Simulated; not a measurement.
MgSe (wurtzite, space group No. 186), LDA in a plane-wave PAW code. The conduction-band minimum lies at Γ, with 1 equivalent valley. Second derivatives d²E/dk² of the lowest band at one valley (eV·Å²), along Cartesian directions:

| direction | d²E/dk² |
|---|---|
| [100] | 40.74 |
| [010] | 40.74 |
| [001] | 43.43 |
| [110] | 40.74 |
| [101] | 42.09 |
| [011] | 42.09 |

**Question.** Find the principal effective masses, the density-of-states mass and the conductivity mass.

**Answer.** Off-diagonal terms follow from H_xy = H[110] − (H_xx + H_yy)/2, and m*/mₑ = 7.620 eV·Å² over each eigenvalue: 0.18, 0.19, 0.19. One valley's DOS mass (m₁m₂m₃)^(1/3) = 0.18, conductivity mass 3/(Σ 1/mᵢ) = 0.18 mₑ.

**Question.** What effective density of states Nc follows at 300 K for parabolic valleys?

**Answer.** Nc = 2.509e19 × 1 × (0.18)^(3/2) ≈ 1.9e18 cm⁻³.

**Question.** With the computed static dielectric constant 7.24 (mean of the diagonal), estimate a hydrogenic donor's binding energy and radius.

**Answer.** E = 13.606 eV × 0.18/7.24² ≈ 47 meV; a = 0.529 Å × ε/m* ≈ 21 Å. Semilocal masses tend to be too small when the gap is underestimated.

Space group P6_3mc (wurtzite). The workflow started from a Materials Project entry (that database holds measured and hypothetical structures alike); the Crystallography Open Database copy checked does not list it. COD files the formula under space group No. 225. Its standing as an ambient phase is unchecked. The cell was relaxed with LDA under the symmetry of its start; whether a distortion lowers the energy is not shown. Scalar-relativistic: spin–orbit coupling is off unless named, which matters more the heavier the elements.

Potentials: the earlier of the program's two PAW sets. The files were generated under PBE; for other functionals the program regenerates the frozen cores, and for LDA and PBEsol the local potential too.
